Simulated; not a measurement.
## Vacancy hop by nudged elastic band: PbSeO3

Launch command:

```bash
dft run input.yaml --threads 4 --pin off --max-ram 8192MiB --backend cpu --events-out ev --progress --plain --runs-dir out
```

The input file (plane waves):

```yaml
crystal:
  lattice:
    - [9.07312188, 0.0, 0.0]
    - [0.0, 5.50503688, 0.0]
    - [-1.88640142, 0.0, 6.34926834]
  atoms:
    - { symbol: Pb, position: [0.31716599, 0.25025125, 0.30577562] }
    - { symbol: Pb, position: [0.18021385, 0.75314762, 0.69500539] }
    - { symbol: Se, position: [0.04365598, 0.75405763, 0.16738684] }
    - { symbol: Se, position: [0.45902734, 0.24759036, 0.83913777] }
    - { symbol: O, position: [0.35185888, 0.75457979, 0.11892281] }
    - { symbol: O, position: [0.14614812, 0.24912867, 0.87374481] }
    - { symbol: O, position: [0.09866222, 0.5177538, 0.33958368] }
    - { symbol: O, position: [0.40142919, 0.01031874, 0.6652081] }
    - { symbol: O, position: [0.40106033, 0.4819352, 0.66465445] }
    - { symbol: O, position: [0.10300633, 0.99129573, 0.34300123] }
    - { symbol: Pb, position: [0.67993609, 0.75127856, 0.69739865] }
    - { symbol: Se, position: [0.54083112, 0.74811126, 0.16169734] }
    - { symbol: Se, position: [0.95570515, 0.25299396, 0.83495835] }
    - { symbol: O, position: [0.8517579, 0.74525705, 0.12433647] }
    - { symbol: O, position: [0.64810535, 0.24729219, 0.87536472] }
    - { symbol: O, position: [0.59924841, 0.50925957, 0.33859567] }
    - { symbol: O, position: [0.90365273, 0.0095093, 0.66546463] }
    - { symbol: O, position: [0.89933108, 0.48959879, 0.66057132] }
    - { symbol: O, position: [0.59748259, 0.99216225, 0.32806278] }
kpoints:
  mp_grid: { grid: [2, 3, 2] }
magnetization:
  spin_polarized: false
scf:
  occupations: { method: fermi_dirac, width: 0.1 }
hamiltonian:
  pseudopotentials: { kind: paw }
  xc: pbesol
basis:
  ecutwfc: 420
neb:
  images: 3
  relax_end_points: true
  climbing: true
  f_tol: 0.1
  max_iterations: 40
  order_check: false
  final_atoms:
    - { symbol: Pb, position: [0.31716599, 0.25025125, 0.30577562] }
    - { symbol: Pb, position: [0.18021385, 0.75314762, 0.69500539] }
    - { symbol: Se, position: [0.04365598, 0.75405763, 0.16738684] }
    - { symbol: Se, position: [0.45902734, 0.24759036, 0.83913777] }
    - { symbol: O, position: [0.35185888, 0.75457979, 0.11892281] }
    - { symbol: O, position: [0.14614812, 0.24912867, 0.87374481] }
    - { symbol: O, position: [0.09866222, 0.5177538, 0.33958368] }
    - { symbol: O, position: [0.40142919, 0.01031874, 0.6652081] }
    - { symbol: O, position: [0.40106033, 0.4819352, 0.66465445] }
    - { symbol: O, position: [0.10300633, 0.99129573, 0.34300123] }
    - { symbol: Pb, position: [0.81917689, 0.25198464, 0.30265083] }
    - { symbol: Se, position: [0.54083112, 0.74811126, 0.16169734] }
    - { symbol: Se, position: [0.95570515, 0.25299396, 0.83495835] }
    - { symbol: O, position: [0.8517579, 0.74525705, 0.12433647] }
    - { symbol: O, position: [0.64810535, 0.24729219, 0.87536472] }
    - { symbol: O, position: [0.59924841, 0.50925957, 0.33859567] }
    - { symbol: O, position: [0.90365273, 0.0095093, 0.66546463] }
    - { symbol: O, position: [0.89933108, 0.48959879, 0.66057132] }
    - { symbol: O, position: [0.59748259, 0.99216225, 0.32806278] }
```

Origin of the cell: a database entry, scaled a little.

The cell is 2×1×1 cells of PbSeO3 with one Pb taken out; atom 11 (Pb) hops into the empty site, 4.23 Å away before the end points are relaxed. All atoms were shaken by about 0.02 Å first.

Output (shortened):

```
Warning: neb: disabling space-group detection — the band's intermediate images generally break the endpoint symmetry, so no spatial operation reduces the k-mesh or symmetrises the density, ex […]
Pseudopotentials: kind: paw
Pseudopotential: Pb, paw, valence charge 14, recommended cutoff 420 eV (normal), Pb.paw
Pseudopotential: Se, paw, valence charge 16, recommended cutoff 420 eV (normal), Se.paw
Pseudopotential: O, paw, valence charge 6, recommended cutoff 420 eV (normal), O.paw
Functional definition: PBEsol
  exchange = pbesol_x
  correlation = pbesol_c
parallel-image band execution: 3 concurrent image workers
NEB image 0
Crystal: 19 atoms, lattice volume = 317.132 Å³
Basis set: ecut = 420 eV, 6197 PW (Γ), exchange–correlation on 128×80×90 points (8 copies of the dense FFT grid, shifted against one another)
Bands: 108, of which v1, the nominal top of the filled ones, is band 89 counted from 1 (88 counted from 0)
Symmetry: 1 space group operations
[… 10 lines left out …]
Initial density: superposition of atomic densities (neutral atoms: chi_scale 0, normalization atom), corrected by the library's trained network
Functional: x = pbesol(κ = 0.804, μ = 0.123457), c = pbesol(β = 0.046)
SCF iter   1: F=—  HF=-63676.878606 eV  Δρ=1.54e-2  dr2=8.02e-1  defer=85
SCF iter   2: F=—  HF=-63676.747373 eV  Δρ=7.43e-3  dr2=1.52e-1  defer=99
SCF iter   3: F=—  HF=-63676.722226 eV  Δρ=3.26e-3  dr2=4.83e-2  defer=99
[… 5 lines left out …]
SCF iter   9: F=—  HF=-63676.713646 eV  Δρ=1.54e-5  dr2=1.16e-6  defer=99
SCF iter  10: F=—  HF=-63676.713646 eV  Δρ=5.42e-6  dr2=1.21e-7  defer=99
SCF iter  11: F=-63676.713646 eV  HF=-63676.713646 eV  Δρ=2.63e-6  dr2=2.92e-8
NEB iter   1: max|band force component| = 4.192e0 eV/Å  barrier→ = 5.5436 eV  barrier← = 5.5434 eV  Δτ_max = 0.2000 Å  (53 SCF iters)
NEB iter   2: max|band force component| = 2.399e0 eV/Å  barrier→ = 2.9297 eV  barrier← = 2.9296 eV  Δτ_max = 0.1977 Å  (27 SCF iters)
NEB iter   3: max|band force component| = 7.959e-1 eV/Å  barrier→ = 1.9292 eV  barrier← = 1.9291 eV  Δτ_max = 0.2000 Å  (25 SCF iters)
NEB iter   4: max|band force component| = 4.946e-1 eV/Å  barrier→ = 1.6367 eV  barrier← = 1.6365 eV  CI = image 2  Δτ_max = 0.1992 Å  (26 SCF iters)
NEB iter   5: max|band force component| = 3.435e-1 eV/Å  barrier→ = 1.5764 eV  barrier← = 1.5762 eV  CI = image 2  Δτ_max = 0.2000 Å  (24 SCF iters)
NEB iter   6: max|band force component| = 3.015e-1 eV/Å  barrier→ = 1.5538 eV  barrier← = 1.5537 eV  CI = image 2  Δτ_max = 0.0982 Å  (31 SCF iters)
NEB iter   7: max|band force component| = 2.738e-1 eV/Å  barrier→ = 1.5460 eV  barrier← = 1.5458 eV  CI = image 2  Δτ_max = 0.1066 Å  (28 SCF iters)
NEB iter   8: max|band force component| = 2.518e-1 eV/Å  barrier→ = 1.5437 eV  barrier← = 1.5436 eV  CI = image 2  Δτ_max = 0.0564 Å  (30 SCF iters)
NEB iter   9: max|band force component| = 1.708e-1 eV/Å  barrier→ = 1.5398 eV  barrier← = 1.5397 eV  CI = image 2  Δτ_max = 0.0349 Å  (29 SCF iters)
NEB iter  10: max|band force component| = 1.332e-1 eV/Å  barrier→ = 1.5275 eV  barrier← = 1.5274 eV  CI = image 2  Δτ_max = 0.1929 Å  (26 SCF iters)
[… 16 lines left out …]
NEB iter  27: max|band force component| = 2.782e-1 eV/Å  barrier→ = 1.2017 eV  barrier← = 1.2015 eV  CI = image 2  Δτ_max = 0.1426 Å  (26 SCF iters)
NEB iter  28: max|band force component| = 2.366e-1 eV/Å  barrier→ = 1.1408 eV  barrier← = 1.1407 eV  CI = image 2  Δτ_max = 0.0714 Å  (27 SCF iters)
NEB iter  29: max|band force component| = 2.263e-1 eV/Å  barrier→ = 1.1117 eV  barrier← = 1.1116 eV  CI = image 2  Δτ_max = 0.0712 Å  (26 SCF iters)
NEB iter  30: max|band force component| = 2.564e-1 eV/Å  barrier→ = 1.0894 eV  barrier← = 1.0892 eV  CI = image 2  Δτ_max = 0.1414 Å  (27 SCF iters)
NEB iter  31: max|band force component| = 2.694e-1 eV/Å  barrier→ = 1.0570 eV  barrier← = 1.0569 eV  CI = image 2  Δτ_max = 0.0869 Å  (30 SCF iters)
NEB iter  32: max|band force component| = 2.926e-1 eV/Å  barrier→ = 1.0356 eV  barrier← = 1.0354 eV  CI = image 2  Δτ_max = 0.0556 Å  (27 SCF iters)
NEB iter  33: max|band force component| = 1.261e-1 eV/Å  barrier→ = 1.0209 eV  barrier← = 1.0207 eV  CI = image 2  Δτ_max = 0.0615 Å  (26 SCF iters)
NEB iter  34: max|band force component| = 1.640e-1 eV/Å  barrier→ = 1.0150 eV  barrier← = 1.0149 eV  CI = image 2  Δτ_max = 0.0311 Å  (27 SCF iters)
NEB iter  35: max|band force component| = 1.119e-1 eV/Å  barrier→ = 1.0018 eV  barrier← = 1.0016 eV  CI = image 2  Δτ_max = 0.0311 Å  (25 SCF iters)
NEB iter  36: max|band force component| = 9.358e-2 eV/Å  barrier→ = 1.0043 eV  barrier← = 1.0041 eV  CI = image 2  Δτ_max = 0.0000 Å  (25 SCF iters)
--- NEB band (5 images, 36 band iterations, 971 SCF iterations, 499 more in tests of the images' electronic states and relaxations of end points) ---
  forward barrier  = 1.004293 eV
  backward barrier = 1.004138 eV
  lagrangian_above_aufbau_ev (what the smearing adds, to first order; not taken off the barriers): saddle image -0.000542 eV, end points -0.001143 and -0.001183 eV
  climbing image's point = of an order that was not read
  energies are F+E_penalty+E_count in eV, relative to image 0
  image     s (Å)  Δ vs image 0  max|band force component| (eV/Å)
      0    0.0000      0.000000                                 —
      1    1.4875      0.371440                          2.008e-2
  *   2    2.9747      1.004293                          9.358e-2
      3    5.5118      0.692969                          2.127e-2
      4    8.0490      0.000154                                 —
```

The converged band:

```
image  path over all atoms (Å)  ΔF (eV)  Pb x     y  z (Å)
    0                     0.00    0.000  5.16  4.10   4.61
    1                     1.49    0.371  5.39  3.88   3.98
    2                     2.97    1.004  6.14  3.04   3.22
    3                     5.51    0.693  6.12  1.80   2.67
    4                     8.05    0.000  6.57  1.40   1.74
```

Highest image (2), forces in eV/Å:

```xyz
19
Lattice="9.073 0.000 0.000 0.000 5.505 0.000 -1.886 0.000 6.349" Properties=species:S:1:pos:R:3:forces:R:3 pbc="T T T" image=2
Pb    2.195    1.634    1.738   -0.028   -0.025    0.041
Pb    0.445    4.304    4.321    0.017    0.029   -0.056
Se   -0.028    4.331    1.052   -0.030   -0.081   -0.005
Se    3.027    1.404    5.140   -0.004    0.050   -0.006
O     2.643    3.630    0.236    0.007   -0.028   -0.013
O    -0.107    0.927    6.029    0.006   -0.005    0.001
O     0.329    2.814    1.867   -0.018   -0.006    0.002
O     2.646   -0.255    4.982   -0.008   -0.012   -0.026
O     1.993    2.071    3.882   -0.031   -0.011   -0.029
O     0.771    5.430    2.180    0.004    0.005    0.012
Pb    6.139    3.037    3.221   -0.010   -0.088   -0.076
Se    4.128    4.167    0.876   -0.012   -0.081    0.083
Se    7.263    1.147    5.590   -0.003    0.048    0.082
O     7.436    4.388    1.504    0.032    0.015    0.003
O     4.608    1.555    4.592    0.025   -0.036    0.000
O     3.965    2.955    2.165    0.066    0.099   -0.010
O     7.308    0.331    4.122   -0.017    0.032   -0.028
O     7.368    2.811    5.149   -0.014    0.009    0.011
O     3.855    5.648    1.683    0.019    0.086    0.012
```

Barrier of this path: 1.00 eV forwards, 1.00 eV backwards, after 36 band iterations.

Caveats: no spin-orbit coupling, though heavy elements are present; the k mesh is coarse if the cell is a metal; a small cell with a neutral vacancy and no spin, whose shape can make like sites unlike; the cell is held at a rescaled volume, and strain moves barriers; the hop was drawn among near neighbours and need not be the easiest path; few images and a loose tolerance, and neither the top nor the ends were tested for their order; another atom moves far along the path.

Time: 19 min on 4 threads of Arm Neoverse V2, on a shared host, peak memory 1.9 GiB, from the program's own first density.
